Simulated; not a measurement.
```yaml
crystal:
  lattice:
    - [0.0, 3.884267102, 3.884267102]
    - [3.884267102, 0.0, 3.884267102]
    - [3.884267102, 3.884267102, 0.0]
  atoms:
    - { symbol: Cm, position: [0.0, 0.0, 0.0], spin: 7.0 }
    - { symbol: Sn, position: [0.5, 0.5, 0.5] }
    - { symbol: Sn, position: [0.25, 0.25, 0.25] }
    - { symbol: Sn, position: [0.75, 0.75, 0.75] }
basis:
  ecutwfc: 420
  ecutrho_ratio: 4
kpoints:
  mp_grid: { grid: [8, 8, 8] }
hamiltonian:
  xc: lda
scf:
  occupations: { method: gaussian, width: 0.05 }
output:
  forces: true
  stress: true
  eigenvalues: true
  populations: true
magnetization:
  spin_polarized: true
```

Question: What does this input ask for?

Answer: It asks for a single-point calculation of CmSn3 with LDA (scalar-relativistic), a cutoff of 420 eV (density cutoff 4 times that), a Γ-centred 8×8×8 mesh and Gaussian smearing of 0.05 eV, with collinear spin, starting moments 7.00, 0.00, 0.00, 0.00 μB on the atoms in order. Forces, stress and eigenvalues are wanted, and also Löwdin populations.

Question: How large is the problem?

Answer: 60 valence electrons, 2277 plane waves at Γ, 48 symmetry operations and 29 irreducible k-points; it took 11 SCF iterations in all.

This is a trial structure made by placing the elements on a prototype's sites, so it needn't be the stable form.

Run time: the LDA single point behind this (4 atoms in its input) took 12 s on 4 threads (processor not recorded). The program was a development build.
